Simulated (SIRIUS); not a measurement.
Consider a self-consistent single point of Pt (P1, 4 atoms in the cell; from Materials Project mp-126, changed as shown).

```
Pt
1.0
    3.94315     0.00000     0.00000
    0.00000     3.94315     0.00000
    0.00000     0.00000     3.94315
Pt
4
Direct
  0.00207   0.99855   0.99825
  0.99474   0.49055   0.49550
  0.49930   0.00332   0.49394
  0.50389   0.50758   0.01231
```

Computed with SIRIUS with LDA (PW92), FP-LAPW (LAPW with two local orbitals a valence shell; core below -3 Ha), all-electron full potential with ZORA scalar-relativistic valence and Dirac core.

SIRIUS settings:

```
setting                                                                                          value
--------------------------------------  --------------------------------------------------------------
parameters.ngridk                                                                                8 8 8
basis                                   LAPW with two local orbitals a valence shell, core below -3 Ha
unit_cell.atom_type_rmt                                                                 {Pt: 2.4} bohr
parameters.xc_functionals                                                      [XC_LDA_X, XC_LDA_C_PW]
parameters.aw_cutoff                                                                                 7
parameters.pw_cutoff                                                                         20 1/bohr
parameters.smearing                                                                        fermi_dirac
parameters.smearing_width                                                                0.00367493 Ha
parameters.electronic_structure_method                                           full_potential_lapwlo
parameters.lmax_apw                                                                                  8
parameters.lmax_rho                                                                                  8
parameters.lmax_pot                                                                                  8
parameters.auto_rmt                                                                                  0
parameters.num_fv_states                                                                            72
parameters.num_mag_dims                                                                              0
parameters.num_dft_iter                                                                            100
parameters.energy_tol                                                                         1e-07 Ha
parameters.density_tol                                                                           1e-06
mixer.type                                                                                    anderson
mixer.beta                                                                                         0.2
mixer.use_hartree                                                                                false
```

Results:

| Item | Value |
|---|---|
| Number of valence electrons | 120 |
| Number of bands | 72 |
| Number of k-points after the program's reduction | 260 |
| Size of the basis | 307 |
| Number of SCF iterations | 17 |
| FFT grid | 50 × 50 × 50 |
| Free energy E − TS | -2006726.1781 eV |
| Fermi level (on the code's own zero) | 10.79 eV |
| Largest force (vector length) | 0.854 eV/Å |

Forces (eV/Å):
```tsv
atom	Fx	Fy	Fz
Pt1	-0.010	0.014	-0.180
Pt2	0.303	0.436	0.443
Pt3	-0.049	-0.178	0.509
Pt4	-0.245	-0.273	-0.772
```

For comparison: a first run was changed to give this one (atoms moved at random), and from it to this one the free energy goes up by 11.7 meV/atom and the largest force goes from 0.000 to 0.854 eV/Å.

The structure comes from a collection of computed structures, made at another level of theory; the collection holds predicted forms beside known ones. Values depend on the basis (sphere radii, cutoffs, local orbitals), which need not be converged.

Cost on one core: about 7 core-minutes (a rough figure).
